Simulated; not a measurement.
PaAl in the CsCl-type structure

Level of theory: DFT, PBE+U (U_eff = 3 eV on Pa 5f) with spin–orbit coupling, two-component spinors; plane waves to 420 eV with PAW datasets, 8×8×8 k-mesh, Gaussian smearing of 0.05 eV. The datasets are the program's generated set soft_2.

```
Pa Al
1.0
     3.66279    0.00000    0.00000
     0.00000    3.66279    0.00000
     0.00000    0.00000    3.66279
Pa Al
1 1
Direct
  0.00000 0.00000 0.00000
  0.50000 0.50000 0.50000
```

The start was a prototype's sites filled with these elements, not a measured cell.

Magnetic state: ferromagnetic, site spin moments Pa 0.53 μB, along [111] (Cartesian), which lowers the symmetry.

The pressure at this geometry is 0.1 GPa.

Which orbitals carry the states at the Fermi level, and how many states are there?

Within 0.1 eV of it: Pa 6d 57 %, Pa 5f 18 %, Al 3p 17 % (shares among the projected shells; no valence p shell of Pa is among them). The density of states at the Fermi level is about 3.6 states/eV per cell, averaged over 0.3 eV.

Density of states (tetrahedra, averaged over 0.3 eV; states/eV per cell of 2 atoms; energy in eV from the Fermi level; projections on Löwdin-orthogonalised atomic orbitals, summed over sites):

```
    E  total  Pa 5f j=7/2  Pa 6d  Pa 5f j=5/2  Al 3p  Al 3s
-5.80    0.5          0.0    0.1          0.0    0.1    0.2
-5.50    1.2          0.0    0.5          0.0    0.1    0.4
-5.20    2.2          0.0    1.0          0.0    0.1    0.8
-4.90    1.2          0.0    0.5          0.0    0.1    0.4
-4.60    0.3          0.0    0.1          0.0    0.0    0.1
-4.30    0.1          0.0    0.0          0.0    0.0    0.0
-4.00    0.1          0.0    0.0          0.0    0.0    0.0
-3.70    0.2          0.0    0.1          0.0    0.1    0.0
-3.40    0.4          0.0    0.2          0.0    0.1    0.0
-3.10    1.0          0.0    0.4          0.0    0.3    0.1
-2.80    1.8          0.0    0.8          0.1    0.6    0.1
-2.50    2.2          0.1    1.0          0.2    0.7    0.1
-2.20    1.6          0.1    0.7          0.3    0.4    0.0
-1.90    2.4          0.1    0.8          0.9    0.4    0.1
-1.60    2.2          0.1    0.7          1.0    0.3    0.0
-1.30    2.1          0.1    1.1          0.3    0.5    0.0
-1.00    2.1          0.1    1.1          0.2    0.6    0.0
-0.70    0.6          0.0    0.3          0.0    0.2    0.0
-0.40    0.7          0.1    0.4          0.1    0.1    0.0
-0.10    3.2          0.3    1.8          0.3    0.5    0.1
 0.20    2.4          0.2    1.3          0.2    0.4    0.1
 0.50    2.3          0.2    1.1          0.5    0.4    0.1
 0.80    3.1          0.4    1.1          0.9    0.5    0.0
 1.10    4.6          0.9    0.9          2.3    0.4    0.0
 1.40    5.3          0.9    0.7          3.1    0.3    0.1
 1.70    6.5          1.7    0.8          3.6    0.3    0.1
 2.00    6.4          3.3    0.8          1.9    0.2    0.0
 2.30    5.4          3.4    0.5          1.3    0.2    0.0
 2.60    9.3          6.7    0.8          1.3    0.3    0.0
 2.90    7.3          4.7    1.3          0.7    0.3    0.0
 3.20    3.2          1.3    1.1          0.3    0.2    0.1
 3.50    1.6          0.4    0.8          0.1    0.1    0.0
 3.80    1.1          0.2    0.6          0.1    0.1    0.1
```

Of the 1.33 f electrons on Pa, 1.01 have j = 5/2 and 0.32 have j = 7/2, a share of 76 % in j = 5/2. Without spin–orbit coupling the share would be 6/14 = 43 %, in the jj limit 100 %, so the shell stands 58 % of the way to jj coupling.

Open d and f shells can converge to several self-consistent states; this is the one that the run reached. Site moments are of spin, integrated over Gaussian weights of 0.5 Å, which gives about a tenth less on f atoms than spheres do. Outside insulating oxides and halides a U of this size tends to overlocalise the f electrons and swell the cell by several per cent or more; the magnetism that it makes in a metal isn't a prediction either. The moments were started parallel, and the real magnetic order may be another.

On the Pa 5f shell the spin moment is 0.59 μB and the orbital moment 0.60 μB, opposed to it, 0.01 μB net (projected on atomic orbitals, along the moments' axis).

Cost: of two timed runs behind this (inputs of 2 atoms), the shorter took 19 s of wall time and the longer 38 s, on 2 threads (processor not recorded). Among them: PBE+U single point with spin-orbit coupling, 38 s. The program was a development build.
